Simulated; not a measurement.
An input and the part of its output that reports the observables at the nuclei.

The cell is a Materials Project structure (computed, not necessarily an observed phase), relaxed with r2SCAN at fixed cell and then changed (atom 8 (S) replaced by Te, ions relaxed).

```yaml
crystal:
  lattice:
    - [5.082141, -3.197539, 0.0]
    - [5.082141, 3.197539, 0.0]
    - [-2.554256, 0.0, 8.241929]
  atoms:
    - { symbol: Na, position: [0.4239444146, 0.8330788692, 0.6079149716] }
    - { symbol: Na, position: [0.1669211308, 0.5760555854, 0.8920850284] }
    - { symbol: Na, position: [0.8330788692, 0.4239444146, 0.1079149716] }
    - { symbol: Na, position: [0.5760555854, 0.1669211308, 0.3920850284] }
    - { symbol: C, position: [0.9049709063, 0.0950290937, 0.75] }
    - { symbol: C, position: [0.0950290937, 0.9049709063, 0.25] }
    - { symbol: S, position: [0.6355090782, 0.3644909218, 0.75] }
    - { symbol: Te, position: [0.3644909218, 0.6355090782, 0.25] }
    - { symbol: S, position: [0.9105641461, 0.8277463255, 0.6157193586] }
    - { symbol: S, position: [0.1722536745, 0.0894358539, 0.8842806414] }
    - { symbol: S, position: [0.0894358539, 0.1722536745, 0.3842806414] }
    - { symbol: S, position: [0.8277463255, 0.9105641461, 0.1157193586] }
kpoints:
  mp_grid: { grid: [5, 5, 4] }
scf:
  occupations: { method: fermi_dirac, width: 0.02 }
hamiltonian:
  xc: r2scan
  pseudopotentials: { kind: paw }
output:
  forces: true
  stress: true
  populations: true
  efg:
    quadrupole_moments_barn: { Na: 0.104, S: -0.0694 }
    contact_densities: true
  write_density: true
  write_potential: true
  elf: true
  volumetric_format: npy
relax:
  f_tol: 0.02
  max_steps: 60
```

```sh
dft run input.yaml --threads 4 --pin off --max-ram 8192MiB --backend cpu --events-out ev --progress --plain --runs-dir out
```

The run relaxes the ions first, and the block belongs to the relaxed positions.

Of the output, the block on the nuclei alone is shown; the set-up, the SCF iterations, energies, forces and stress are cut. One atom of each set with nearly equal values is shown.

```
--- PAW observables at the nuclei: V_zz in 10²¹ V/m², potentials from the cell's mean, atoms counted from 1 ---
  atom   1  Na V_zz =    -0.786920   η = 0.6181   by run symmetry: allowed   C_q = -1.9789 MHz
            electrostatic potential = -976.640988 V   contact ρ = 5892.734023 e/Å³
  atom   3  Na V_zz =    +0.437219   η = 0.5958   by run symmetry: allowed   C_q = +1.0995 MHz
            electrostatic potential = -976.676587 V   contact ρ = 5892.716701 e/Å³
  atom   5  C  V_zz =    +3.329419   η = 0.0781   by run symmetry: allowed
            electrostatic potential = -407.787327 V   contact ρ = 866.220650 e/Å³
  atom   6  C  V_zz =    +3.505950   η = 0.0426   by run symmetry: allowed
            electrostatic potential = -408.210861 V   contact ρ = 866.707487 e/Å³
  atom   7  S  V_zz =   +18.593646   η = 0.8083   by run symmetry: allowed   C_q = -31.2017 MHz
            electrostatic potential = -1629.403457 V   contact ρ = 19737.202884 e/Å³
  atom   8  Te V_zz =   +74.069356   η = 0.4296   by run symmetry: allowed
            electrostatic potential = -8642.405894 V   contact ρ = 1467812.523791 e/Å³
  atom   9  S  V_zz =   +18.820666   η = 0.7774   by run symmetry: allowed   C_q = -31.5827 MHz
            electrostatic potential = -1629.406177 V   contact ρ = 19738.218006 e/Å³
  atom  11  S  V_zz =   -17.233661   η = 0.9562   by run symmetry: allowed   C_q = +28.9195 MHz
            electrostatic potential = -1629.322786 V   contact ρ = 19738.779145 e/Å³
```

The relaxation (6 steps) took 2.8 min of wall time (11 min of CPU time) and 1.7 GiB at its peak, on 4 threads of Arm Neoverse V1 (aarch64; 8 cores open to the job, memory cap 8.0 GiB, no GPU), a shared host with a load of 0.4 a core.

Without spin–orbit coupling the gradients at and beside Te can be off by some per cent, at some sites by more.
